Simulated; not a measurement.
Input:

BeTe:
```
CELL_PARAMETERS angstrom
      4.02251     0.00000     0.00000
     -2.01126     3.48360     0.00000
      0.00000     0.00000     8.96262
ATOMIC_POSITIONS crystal
  Be 0.50000 0.00000 0.50000
  Be 0.00000 0.50000 0.16667
  Be 0.50000 0.50000 0.83333
  Te 0.50000 0.00000 0.00000
  Te 0.00000 0.50000 0.66667
  Te 0.50000 0.50000 0.33333
```

This is the PBE-relaxed structure.

Problem. All from the unnamed program at the PBE level (PAW), unless another level is named. Give the smallest direct gap on the standard path.

Solution. 2.43 eV.

Problem. Give the band gap.

Solution. 1.40 eV (indirect).

Problem. What about the formation energy from the elements (no fitted shifts)?

Solution. -0.11 eV/atom.

Problem. Give the hole effective mass.

Solution. 0.16, 3.7, 3.7 mₑ (principal values).

Problem. Predict the weight of the valence-edge state by species (Voronoi cells).

Solution. Te 66 %, Be 34 %.

Space group P6_222. The cell is a constructed one: a structure type filled with these elements; neither database checked (COD, Materials Project) lists it. COD files the formula under space group No. 216, so this cell is another polymorph or a model. Whether it is the stable phase at ambient conditions was not checked. The PBE relaxation kept the symmetry of its start; its stability against distortions is not shown here. The references are the lowest solids computed at this level, not always the standard phases. Scalar-relativistic: spin–orbit coupling is off unless named, which matters more the heavier the elements.

Potentials: the later of the program's two PAW sets.
